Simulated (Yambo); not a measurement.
BSE-type run in Yambo on a free-standing PdS2 monolayer (symmetry P2_1/c, slab cell 14.2 Å high), at zero momentum.

Quantum ESPRESSO step (PBEsol, PseudoDojo standard norm-conserving files, scalar-relativistic):
```
&CONTROL
  calculation = 'nscf'
  pseudo_dir = './pseudo'
  outdir = './out'
/
&SYSTEM
  ibrav = 0
  nat = 6
  ntyp = 2
  ecutwfc = 82.0
  ecutrho = 328.0
  occupations = 'fixed'
  force_symmorphic = .true.
  nbnd = 115
  assume_isolated = '2D'
/
&ELECTRONS
  conv_thr = 6.000000000000001e-09
  diago_full_acc = .true.
  diago_thr_init = 1e-08
/
ATOMIC_SPECIES
S 32.0600 S.upf
Pd 106.4200 Pd.upf
CELL_PARAMETERS angstrom
  5.501290607000   0.000000000000   0.000000000000
  0.000000000000   5.400148633000   0.000000000000
  0.000000000000   0.000000000000  14.200000000000
ATOMIC_POSITIONS crystal
S   0.887803297400   0.394785493100   0.044679405600
S   0.387803297400   0.105214506900   0.044679405600
S   0.112196702600   0.605214506900  -0.044679405600
S   0.612196702600   0.894785493100  -0.044679405600
Pd   0.000000000000   0.000000000000   0.000000000000
Pd   0.500000000000   0.500000000000   0.000000000000
K_POINTS automatic
6 6 1 0 0 0
```

Yambo input:
```
rim_cut
rim_w
optics
bse
bss
dipoles
em1s
RandQpts= 1000000
RandGvec= 2 Ry
CUTGeo= "slab z"
RandGvecW= 347 mRy
FFTGvecs= 30 Ry
Chimod= "HARTREE"
BSKmod= "SEX"
BSEmod= "resonant"
BSSmod= "hs"
BSENGexx= 10 Ry
BSENGBlk= 3 Ry
% KfnQP_E
 1.321 | 1.0 | 1.0 |
%
% BSEQptR
 1 | 1 |
%
% BSEBands
 13 | 43 |
%
% BEnRange
 0.0 | 10.7 | eV
%
% BDmRange
 0.1 | 0.1 | eV
%
BEnSteps= 214
% BLongDir
 1.0 | 0.0 | 0.0 |
%
BSHayTrs= -0.02
BSSNEig= 24
WRbsWF
% BndsRnXs
 9 | 111 |
%
NGsBlkXs= 3 Ry
% LongDrXs
 1.0 | 1.0 | 0.0 |
%
```

From the report:

The dimension is k points × valence × conduction bands = 36 × 18 × 13 = 8424.
```
   [SLEPC] Approach                          : Krylov-Schur
   [SLEPC] Number of requested eigenvalues   :  24
   [SLEPC] Number of eigenvalues        [NEV]:  24
    [K] Dimension                                    :   8424
    [K] Bands                                        :   13   43
    [K] Exchange res                                 : yes
    [K] Correlation res                              : yes
    [K] W interaction is bare                        : no
    [K] RL vectors exchange                          :  1527
    [K] RL vectors correlation                       :  247
    [W] Matrix size                                  :  247
    [W] Bands                                        :    9  111
    [W] Coulomb Cutoff                               : slab z
    [W] Hxc Kernel                                   : HARTREE
```

Spin-orbit coupling is not included.

Geometry relaxed with PBEsol.

This is a model layer cut from the bulk structure; whether it is stable on its own was not checked.
